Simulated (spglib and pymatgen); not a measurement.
# Li3Bi structure problem

A powder of Li$_{3}$Bi is cubic.

Simulated powder pattern, Co Kα, λ = 1.79026 Å (kinematic, ideal powder, no thermal factors, no anomalous dispersion; the 18 strongest lines at most, above 1 %, up to 2θ = 90°):

```tsv
2θ (°)	I/Imax (%)
26.80	100
31.04	52
44.47	50
52.68	52
55.22	15
64.70	8.7
71.34	22
73.49	21
81.90	19
88.08	18
```

**Question.** Index the lines and give the lattice centring and cell parameters.

**Answer.** With 1/d² = (h² + k² + l²)/a², the values of sin²θ stand in the ratios 3 : 4 : 8 : 11 : 12 : 16 : 19 : 20 : 24 : 27. Centring F, a = b = c = 6.691 Å, α = β = γ = 90.00°. Lines: 26.80° (111), 31.04° (200), 44.47° (220), 52.68° (311), 55.22° (222), 64.70° (400), 71.34° (331), 73.49° (420), 81.90° (422), 88.08° (511)+(333). The structure behind the pattern has space group Fm-3m (No. 225); the lines alone need not fix it.

Coordinates from mp-23222 of the Materials Project (computed, not measured). By spglib and pymatgen, symprec 0.01 Å.
